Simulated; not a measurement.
CoO:
```xyz
4
Lattice="3.2023 0.0000 0.0000 -1.6012 2.7733 0.0000 0.0000 0.0000 5.2321" Properties=species:S:1:pos:R:3 pbc="T T T"
Co     0.0000     0.0000     0.0173
Co     0.0000     1.8489     2.6334
O      0.0000     0.0000     1.9447
O      0.0000     1.8489     4.5608
```
The run started spin-polarised and ended antiferromagnetic, with the two Co moments opposed.

Relaxed with r²SCAN.

Q: Which orbitals make up the states near the band edges in DFT-r²SCAN with PAW potentials?

A: Top 1 eV of the valence band: Co 3d 84 %, O 2p 14 %. Bottom 1 eV of the conduction band: Co 3d 78 %, O 2p 8 %, outside the projected shells 8 %. Projections are on Löwdin-orthogonalised atomic valence shells; empty p or d shells of many metals are not among them.

Q: Tabulate the density of states.

A: States/eV per cell of 4 atoms, in 0.25 eV bins, energy from the valence-band maximum.

```
E (eV)  total  Co 3d  O 2p  Co 4s
------  -----  -----  ----  -----
-7.10    0.00   0.00  0.00   0.00
-6.85    3.51   0.71  2.32   0.42
-6.60    6.76   1.37  4.53   0.74
-6.35    4.27   0.98  2.86   0.36
-6.10    2.55   0.83  1.59   0.09
-5.85    7.37   2.78  4.42   0.10
-5.60    7.59   2.54  4.85   0.09
-5.35    5.17   1.32  3.61   0.17
-5.10    2.56   0.57  1.89   0.06
-4.85    3.80   0.77  2.92   0.05
-4.60    4.42   0.91  3.44   0.01
-4.35    0.00   0.00  0.00   0.00
-4.10    0.00   0.00  0.00   0.00
-3.85    0.00   0.00  0.00   0.00
-3.60    0.00   0.00  0.00   0.00
-3.35    0.38   0.34  0.03   0.00
-3.10    2.72   2.30  0.31   0.01
-2.85    2.73   2.29  0.34   0.01
-2.60    5.06   4.32  0.58   0.03
-2.35    7.28   6.36  0.80   0.02
-2.10    3.58   2.86  0.63   0.02
-1.85    4.45   3.58  0.76   0.03
-1.60    4.59   3.36  1.09   0.03
-1.35    7.08   5.22  1.68   0.04
-1.10    2.14   1.68  0.43   0.01
-0.85    0.00   0.00  0.00   0.00
-0.60    0.00   0.00  0.00   0.00
-0.35   13.26  11.29  1.76   0.07
-0.10    2.74   2.14  0.55   0.01
0.15     0.00   0.00  0.00   0.00
0.40     0.00   0.00  0.00   0.00
0.65     0.00   0.00  0.00   0.00
0.90     0.04   0.01  0.00   0.02
1.15     1.92   1.55  0.13   0.04
1.40     2.11   1.65  0.18   0.07
1.65     1.40   1.02  0.16   0.09
1.90     2.68   2.04  0.29   0.14
2.15     3.96   3.10  0.46   0.16
2.40     4.16   3.46  0.43   0.08
2.65     5.03   3.99  0.67   0.17
2.90     1.78   1.32  0.32   0.08
3.15     1.75   1.24  0.38   0.09
3.40     0.59   0.24  0.12   0.17
3.65     0.40   0.07  0.07   0.19
3.90     0.38   0.04  0.07   0.21
4.15     0.41   0.03  0.07   0.24
4.40     0.46   0.03  0.07   0.27
4.65     0.50   0.03  0.07   0.30
4.90     0.55   0.03  0.07   0.32
5.15     0.60   0.03  0.07   0.35
5.40     0.67   0.03  0.08   0.37
```

Space group P6_3mc (wurtzite). The first step of the workflow began from a Materials Project structure, measured or hypothetical; the Crystallography Open Database copy checked does not list it. It is not the phase usual at ambient conditions (space group No. 225). The cell was relaxed with r²SCAN under the symmetry of its start, as lowered by the spin order; whether a distortion lowers the energy is not shown. Magnetic state: antiferromagnetic, chosen from 3 collinear starts compared on coarse meshes (ties went to the first, and starts can fall back to one state), not a proven ground state. Other orbital occupations within this spin state were not tried. No Hubbard U is applied.

Potentials: the later of the program's two PAW sets.
